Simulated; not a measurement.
# Ba$_{2}$CuBrO$_{2}$: pressure and gap against volume

A database entry relaxed whole under r2SCAN (R-3m):

```
Ba Cu Br O
1.0
     2.15336    1.24324    9.75746
    -2.15336    1.24324    9.75746
     0.00000   -2.48649    9.75746
Ba Cu Br O
2 1 1 2
Direct
  0.74879 0.74879 0.74879
  0.25121 0.25121 0.25121
  0.50000 0.50000 0.50000
  0.00000 0.00000 0.00000
  0.43894 0.43894 0.43894
  0.56106 0.56106 0.56106
```

The cell was scaled uniformly, its shape held, and the atoms relaxed at each volume with plane-wave PAW DFT (r2SCAN, 500 eV, 8×8×8 Γ-centred mesh, fermi-dirac occupations of width 0.020 eV; no spin, no spin-orbit coupling). One row is withheld.

```
volume (Å³/atom)  energy over the lowest (meV/atom)  pressure (GPa)  gap over mesh and path (eV)
          24.555                               14.9            3.24                        2.537
          25.077                                6.3            2.03                        2.543
          25.600                                1.5            0.95                        2.546
          26.122                                0.0            0.00                        2.547
          26.645                                1.4           -0.86                        2.546
          27.167                                  ?               ?                            ?
          27.690                               11.9           -2.28                        2.540
```

**Question.** Fit the pressures of the other rows to the third-order Birch-Murnaghan form.

**Answer.** With f = [(V₀/V)^(2/3) − 1]/2 and P = 3B₀f(1 + 2f)^(5/2)[1 + 3(B₀′ − 4)f/2], least squares gives V₀ = 26.12 Å³ an atom, B₀ = 45.1 GPa and B₀′ = 4.9; the rows miss the fit by less than 0.01 GPa. The slope of the energies differs from these pressures by less than 0.05 GPa.

**Question.** How does the gap move with volume?

**Answer.** A parabola in ln(V/V₀) through the other rows has the slope dE_g/d ln V = +0.0 eV at V₀, so by B₀ the gap moves by -0 meV a GPa at this fixed shape: it hardly moves.

**Question.** What does the withheld row hold?

**Answer.** The fit gives -1.61 GPa at 27.167 Å³; the run gave -1.61 GPa and 5.5 meV an atom. Its gap is 2.543 eV, against 2.544 eV from the parabola.

Caveats: the shape of the cell was held, so B₀ is an upper bound where the axes differ in stiffness; 0 K, fixed nuclei; the symmetry was kept, and this need not be the phase that is stable at 0 K; one mesh for all volumes; r2SCAN gaps lie as a rule under measured ones; the slope of the gap can be off by tens of per cent, more where shallow d levels or spin-orbit coupling act on the edges; no spin-orbit coupling, which narrows gaps of heavier elements; pressure is positive in compression.

Cost: 8 timed runs behind this (inputs of 6 atoms) needed 52 s to 2.1 min of wall time each (median 88 s), on 2 threads of Intel Xeon Platinum 8488C (Sapphire Rapids). Launch command: `dft run input.yaml --threads 2 --pin off --max-ram 5632MiB --backend cpu --events-out ev --progress --plain --runs-dir out`. The hosts were shared with other jobs. The program was a development build.
